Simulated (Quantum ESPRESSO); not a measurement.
Electric field gradients in BaBrCl

```
BaBrCl
1.0
    8.14813     0.00000     0.00000
    0.00000     5.06241     0.00000
    0.00000     0.00000    10.28633
Ba Br Cl
4 4 4
Direct
  0.72826   0.25000   0.40674
  0.27174   0.75000   0.59326
  0.77174   0.75000   0.90674
  0.22826   0.25000   0.09326
  0.86152   0.75000   0.59199
  0.13848   0.25000   0.40801
  0.63848   0.25000   0.09199
  0.36152   0.75000   0.90801
  0.49691   0.25000   0.64754
  0.50309   0.75000   0.35246
  0.00309   0.75000   0.14754
  0.99691   0.25000   0.85246
```
Geometry: a computed entry of the Materials Project; it was not checked against measured cells. It is BaBrCl in Pnma; whether this form has been observed was not checked. Stability against distortions was not tested.

Computed: field gradients by a PBE PAW density (pw.x of a modified build of Quantum ESPRESSO, JTH datasets) with the all-electron reconstruction of Petrilli and co-workers, 25 Ha, k-mesh 3×5×3 through Γ.

```
site                      site symmetry  Vzz (a.u.)   η_Q   ∣C_Q∣ (MHz)
------------------------  -------------  ----------  ----  ------------
Ba (atoms 1, 2, 3, 4)                 m       0.149  0.93  8.58 (¹³⁷Ba)
Br (atoms 5, 6, 7, 8)                 m       0.320  0.69   23.6 (⁷⁹Br)
Cl (atoms 9, 10, 11, 12)              m      -0.139  0.46   2.68 (³⁵Cl)
```

Quadrupole moments taken as inputs (sizes, barn, from the tables of PySCF and pymatgen): ¹³⁷Ba 0.245, ⁷⁹Br 0.313, ³⁵Cl 0.0817.

Principal values are ordered |Vxx| ≤ |Vyy| ≤ |Vzz|, η = (Vxx − Vyy)/Vzz, and C_Q = eQVzz/h is given by its size. Cores are frozen. Against all-electron runs on small test molecules, this scheme's |Vzz| missed by −5 % on Br, −3 to −9 % on Cl. Ba had no test against all-electron runs. Spin–orbit coupling is left out, a limit on Ba. Where η passes 0.9 the sign of Vzz means little. The structure is static (0 K, no zero-point motion).
